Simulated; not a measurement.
Ru:
```xyz
2
Lattice="3.5271 0.0000 0.0000 -1.7635 3.0546 0.0000 0.0000 0.0000 28.0000" Properties=species:S:1:pos:R:3 pbc="T T F"
Ru     0.0000     2.0364    13.4672
Ru     1.7635     1.0182    14.5328
```
The run is spin-polarised and ferromagnetic, with a small moment of about 0.25 μB on each atom.
Free-standing layer in the xy plane with vacuum along z and no interaction between images.

Relaxed with PBE. Special points in fractions of this cell's reciprocal vectors: Γ (0.000, 0.000, 0.000); M (0.500, 0.000, 0.000); K (0.333, 0.333, 0.000).

Question: List the band energies nearest the Fermi level at these points for PBE (plane waves, PAW).

Answer: In eV from the Fermi level; about four levels below and three above (degenerate sets whole), none deeper than 8.9 eV; points with the same levels are listed once.

```
k                            below                above
---  -----------------------------  -------------------
Γ ↑  -4.35 -4.35 -3.97 -1.22 -0.26  0.74 0.74 1.06 1.06
M ↑        -2.63 -2.03 -1.47 -1.40       0.17 0.92 1.25
K ↑  -2.65 -2.65 -1.83 -0.19 -0.19       0.65 2.97 2.97
Γ ↓   -4.24 -4.24 -3.82 -0.94 0.00  0.90 0.90 1.17 1.17
M ↓        -2.50 -1.89 -1.33 -1.24       0.41 1.05 1.35
K ↓        -2.93 -2.58 -2.58 -1.69       0.05 0.05 0.76
```

Space group P-3m1 (buckled honeycomb). The layer was typed in or built on a layer type; whether it exists free-standing was not checked. Symmetry was held in the PBE relaxation; whether a distortion lowers the energy is not shown. The final state is ferromagnetic, the only order run, not a proven ground state. Scalar-relativistic: spin–orbit coupling is off unless named, which matters more the heavier the elements.

Potentials: the later of the program's two PAW sets.
